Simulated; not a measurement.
Input:

Input:
```yaml
crystal:
  lattice:
    - [0.0, 2.84515, 2.84515]
    - [2.84515, 0.0, 2.84515]
    - [2.84515, 2.84515, 0.0]
  atoms:
    - { symbol: Ca, position: [0.0, 0.0, 0.0] }
    - { symbol: S, position: [0.5, 0.5, 0.5] }
kpoints:
  mp_grid: { grid: [7, 7, 7] }
basis: { xc_grid: 2 }
hamiltonian:
  xc: pbesol
  pseudopotentials: { kind: paw }
scf:
  occupations: { method: gaussian, width: 0.05 }
relax:
  f_tol: 0.02
  max_steps: 150
  cell: {}
output: { eigenvalues: true }
```

Output (shortened):

```
Pseudopotential: Ca, paw, valence charge 10
Pseudopotential: S, paw, valence charge 6
Functional definition: PBEsol
Crystal: 2 atoms, lattice volume = 46.062 Å³
Basis set: ecut = 420 eV, 893 PW (Γ), exchange–correlation on 54×54×54 points (8 copies of the dense FFT grid, shifted against one another)
Bands: 12, of which v1, the nominal top of the filled ones, is band 8 counted from 1 (7 counted from 0)
Symmetry: 48 space group operations
Space group: Fm-3m (ITA 225), of the structure as read, at distance tolerance 3.6e-5 Å
k-points: 20 of 343
SCF iter   1: F=—  HF=-2683.050232 eV  |F-HF|=—  |Δ(HF+E_count)|=         —  Δρ=4.16e-3  dr2=1.30e-2  ethr=1.77e-3  ⟨swp⟩=6.9  Hψ=1639  notcnv=0
preconditioner: auto → none
SCF iter   2: F=—  HF=-2683.046061 eV  |F-HF|=—  |Δ(HF+E_count)|=   4.17e-3  Δρ=1.25e-3  dr2=4.99e-4  ethr=8.13e-5  ⟨swp⟩=2.0  Hψ=534  notcnv=0
SCF iter   3: F=—  HF=-2683.045981 eV  |F-HF|=—  |Δ(HF+E_count)|=   7.99e-5  Δρ=5.14e-4  dr2=9.57e-5  ethr=3.12e-6  ⟨swp⟩=2.0  Hψ=371  notcnv=0
SCF iter   4: F=—  HF=-2683.046008 eV  |F-HF|=—  |Δ(HF+E_count)|=   2.67e-5  Δρ=1.41e-4  dr2=4.47e-6  ethr=5.98e-7  ⟨swp⟩=2.0  Hψ=295  notcnv=0
iter 5 did not close the SCF: its close was put off for the readings that it lacked (scf_convergence_deferred on its scf_iter line)
SCF iter   5: F=-2683.046009 eV  HF=-2683.046009 eV  |F-HF|=2.62e-8  |Δ(HF+E_count)|=   1.30e-6  Δρ=9.77e-6  dr2=4.97e-8  ethr=2.80e-8  ⟨swp⟩=2.0  Hψ=314  notcnv=0
SCF iter   6: F=-2683.046009 eV  HF=-2683.046009 eV  |F-HF|=7.32e-11  |Δ(HF+E_count)|=  5.19e-10  Δρ=1.93e-6  dr2=9.95e-10  ethr=3.11e-10  ⟨swp⟩=2.0  Hψ=855  notcnv=0
SCF 1 converged in 6 iterations: F = -2683.046009 eV  dr2 = 9.95e-10
relax step   1: F+E_penalty+E_count = -2683.04600900 eV  Δ(F+E_penalty+E_count) = +0.000e0 eV  max|allowed force component| = 0.0 eV/Å  Δτ_max = 0.0000 Å  P = -1.752 GPa  Ω = 46.062 Å³  (6 SCF iters, dr2 threshold 1.00e-7 eV, accepted)
Crystal: 2 atoms, lattice volume = 43.970 Å³
Basis set: ecut = 420 eV, 869 PW (Γ), exchange–correlation on 54×54×54 points (8 copies of the dense FFT grid, shifted against one another)
iter 1 solved again at ethr=1.21e-5 eV; its pass at ethr=3.10e-3 eV (dr2=1.93e-3 eV) is discarded
SCF iter   1: F=—  HF=-2683.052131 eV  |F-HF|=—  |Δ(HF+E_count)|=         —  Δρ=1.51e-3  dr2=2.03e-3  ethr=1.21e-5  ⟨swp⟩=1.8  Hψ=1838  notcnv=0
preconditioner: auto → none
SCF iter   2: F=—  HF=-2683.051469 eV  |F-HF|=—  |Δ(HF+E_count)|=   6.61e-4  Δρ=8.12e-4  dr2=3.05e-4  ethr=1.21e-5  ⟨swp⟩=2.0  Hψ=453  notcnv=0
SCF iter   3: F=—  HF=-2683.051434 eV  |F-HF|=—  |Δ(HF+E_count)|=   3.53e-5  Δρ=3.07e-4  dr2=4.28e-5  ethr=1.91e-6  ⟨swp⟩=2.0  Hψ=312  notcnv=0
SCF iter   4: F=—  HF=-2683.051455 eV  |F-HF|=—  |Δ(HF+E_count)|=   2.10e-5  Δρ=5.41e-5  dr2=9.73e-7  ethr=2.68e-7  ⟨swp⟩=2.2  Hψ=326  notcnv=0
SCF iter   5: F=-2683.051456 eV  HF=-2683.051456 eV  |F-HF|=2.12e-8  |Δ(HF+E_count)|=   7.05e-7  Δρ=1.60e-5  dr2=4.14e-8  ethr=1.25e-9  ⟨swp⟩=5.1  Hψ=1190  notcnv=0
SCF 2 converged in 5 iterations: F = -2683.051456 eV  dr2 = 4.14e-8
relax step   2: F+E_penalty+E_count = -2683.05145588 eV  Δ(F+E_penalty+E_count) = -5.447e-3 eV  max|allowed force component| = 0.0 eV/Å  Δτ_max = 0.0000 Å  P = +1.033 GPa  Ω = 43.970 Å³  energy of the carried Pulay correction = +2.289e-5 eV  (5 SCF iters, dr2 …
Crystal: 2 atoms, lattice volume = 44.724 Å³
iter 1 solved again at ethr=1.96e-6 eV; its pass at ethr=3.10e-3 eV (dr2=3.13e-4 eV) is discarded
SCF iter   1: F=—  HF=-2683.053802 eV  |F-HF|=—  |Δ(HF+E_count)|=         —  Δρ=5.49e-4  dr2=2.77e-4  ethr=1.96e-6  ⟨swp⟩=2.1  Hψ=1770  notcnv=0
preconditioner: auto → none
SCF iter   2: F=—  HF=-2683.053712 eV  |F-HF|=—  |Δ(HF+E_count)|=   8.95e-5  Δρ=2.99e-4  dr2=4.26e-5  ethr=1.73e-6  ⟨swp⟩=2.0  Hψ=377  notcnv=0
SCF iter   3: F=—  HF=-2683.053726 eV  |F-HF|=—  |Δ(HF+E_count)|=   1.39e-5  Δρ=1.14e-4  dr2=6.04e-6  ethr=2.66e-7  ⟨swp⟩=2.0  Hψ=311  notcnv=0
SCF iter   4: F=-2683.053726 eV  HF=-2683.053726 eV  |F-HF|=6.10e-8  |Δ(HF+E_count)|=   3.86e-7  Δρ=1.99e-5  dr2=1.39e-7  ethr=1.25e-9  ⟨swp⟩=3.4  Hψ=1043  notcnv=0
SCF 3 converged in 4 iterations: F = -2683.053726 eV  dr2 = 1.39e-7
relax step   3: F+E_penalty+E_count = -2683.05372639 eV  Δ(F+E_penalty+E_count) = -2.271e-3 eV  max|allowed force component| = 0.0 eV/Å  Δτ_max = 0.0000 Å  P = -0.048 GPa  Ω = 44.724 Å³  energy of the carried Pulay correction = +1.452e-5 eV  (4 SCF iters, dr2 …
Crystal: 2 atoms, lattice volume = 44.724 Å³
iter 1 solved again at ethr=9.29e-7 eV; its pass at ethr=3.10e-3 eV (dr2=1.49e-4 eV) is discarded
SCF iter   1: F=—  HF=-2683.053695 eV  |F-HF|=—  |Δ(HF+E_count)|=         —  Δρ=1.87e-5  dr2=1.08e-7  ethr=9.29e-7  ⟨swp⟩=2.5  Hψ=2237  notcnv=0
preconditioner: auto → none
SCF iter   2: F=—  HF=-2683.053713 eV  |F-HF|=—  |Δ(HF+E_count)|=   1.83e-5  Δρ=1.06e-5  dr2=4.78e-8  ethr=6.73e-10  ⟨swp⟩=2.6  Hψ=418  notcnv=0
SCF iter   3: F=—  HF=-2683.053713 eV  |F-HF|=—  |Δ(HF+E_count)|=   4.49e-8  Δρ=9.23e-6  dr2=6.31e-8  ethr=2.99e-10  ⟨swp⟩=2.1  Hψ=336  notcnv=0
SCF iter   4: F=—  HF=-2683.053713 eV  |F-HF|=—  |Δ(HF+E_count)|=   1.93e-8  Δρ=2.51e-6  dr2=4.20e-9  ethr=2.99e-10  ⟨swp⟩=2.0  Hψ=311  notcnv=0
SCF iter   5: F=—  HF=-2683.053713 eV  |F-HF|=—  |Δ(HF+E_count)|=   1.26e-9  Δρ=4.42e-7  dr2=9.64e-11  ethr=2.63e-11  ⟨swp⟩=2.0  Hψ=313  notcnv=0
SCF iter   6: F=-2683.053713 eV  HF=-2683.053713 eV  |F-HF|=9.09e-13  |Δ(HF+E_count)|=  2.41e-11  Δρ=5.58e-8  dr2=1.95e-12  ethr=1.00e-12  ⟨swp⟩=6.0  Hψ=923  notcnv=0
SCF 4 converged in 6 iterations: F = -2683.053713 eV  dr2 = 1.95e-12
relax step   4: F+E_penalty+E_count = -2683.05371330 eV  Δ(F+E_penalty+E_count) = +1.309e-5 eV  max|allowed force component| = 0.0 eV/Å  Δτ_max = 0.0000 Å  P = -0.048 GPa  Ω = 44.724 Å³  stress off target by 4.84e-2 GPa  SCF on the basis re-selected at this …
basis re-selected at this cell: Δ(F+E_penalty+E_count) = +1.309e-5 eV, ΔP =  0.000 GPa vs the last step
the relaxation is at rest under the 48 symmetry operations that the run kept from its start: a minimum is not shown …
SCF converged after 6 iterations
Free energy (F): -2683.053713 eV
Harris-Foulkes:  -2683.053713 eV  (|F-HF|=9.09e-13)
Internal energy: -2683.053713 eV  (E = F + TS)
E sigma→0 (E₀):  -2683.053713 eV
Fermi energy:    7.337371 eV
--- Per-component energies (eV) ---
  E_band       = -129.312996
  E_kinetic    = 386.539793
  E_local      = -809.506892  (includes V_loc(G=0)·N_el)
  E_nonlocal   = 92.928841
  E_hartree    = 265.135612
  E_xc         = -233.470576
  E_vxc        = -259.713054  (∫ρ·V_xc dr)
  E_paw        = -1421.020771  (= ΣΔE_a)
  E_vpaw       = -69.832917  (= ΣTr[D̂ρ^β])
  E_aug_tail   = -0.000005  (compensation charges beyond the density's cutoff)
  E_ewald      = -963.840459
  E_core_change = 0.180744  (= ΣΔE_core)
  E_smearing   =  0.000000  (= −TS)
  E_closure    = 0.000000  (closes the sum)
  Σ components = -2683.053713   (vs F -2683.053713, Δ=0.00e0)
  [band-id]    e_kinetic+e_local+e_nonlocal+2·e_hartree+e_vxc+e_vpaw+e_augmentation_tail = -129.313010   (vs E_band -129.312996, Δ=-1.44e-5)
--- Forces (eV/Å), atoms counted from 1 ---
  atom   1  Ca     0.00000000     0.00000000     0.00000000
  atom   2  S      0.00000000     0.00000000     0.00000000
  max |Σ_I F_I| component: 0.0 eV/Å
--- Stress (GPa, compression-positive) ---
       -0.048391       0.000000       0.000000
        0.000000      -0.048391       0.000000
        0.000000       0.000000      -0.048391
  P = ⅓ Tr σ = -0.0484 GPa (-0.484 kbar)
--- Band table (eV; the first three rows and the last of 20) ---
  k-point 0: bands = ["-32.6758", "-13.7433", "-13.7433", "-13.7433", "-5.2087", "6.2231", "6.2231", "6.2231", "10.2989", "10.2989", "10.2989", "10.3978"]
  k-point 1: bands = ["-32.6731", "-13.7823", "-13.7462", "-13.7462", "-5.0554", "5.3520", "5.9147", "5.9147", "10.3041", "10.6092", "10.6092", "11.3877"]
  k-point 2: bands = ["-32.6672", "-13.8677", "-13.7526", "-13.7526", "-4.6876", "3.9730", "5.3755", "5.3755", "10.5071", "11.3796", "11.3796", "12.8194"]
  k-point 19: bands = ["-32.6577", "-13.8525", "-13.8508", "-13.7963", "-4.3978", "4.1536", "4.2418", "4.8618", "10.5528", "11.5626", "12.4502", "12.8529"]
--- Relaxed structure (3 steps of the walk, 3 accepted, 1 SCFs on fresh bases) ---
  F+E_penalty+E_count = -2683.05371330 eV   max|allowed force component| = 0.0 eV/Å   (the final SCF, on the basis selected at the relaxed cell)
  cell:  # Å, volume = 44.7237 Å³
    - [0.0, 2.8173191925186254, 2.8173191925186254]
    - [2.8173191925186254, 0.0, 2.8173191925186254]
    - [2.8173191925186254, 2.8173191925186254, 0.0]
  atoms:
    - { symbol: Ca, position: [0.0, 0.0, 0.0] }
    - { symbol: S, position: [0.49999999999999994, 0.49999999999999994, 0.49999999999999994] }
```

Cost: around 5 core-seconds (rough) on shared cores.

The PBEsol relaxation kept the symmetry of its start.

Potentials: the later of the program's two PAW sets.

The program is a plane-wave DFT code.
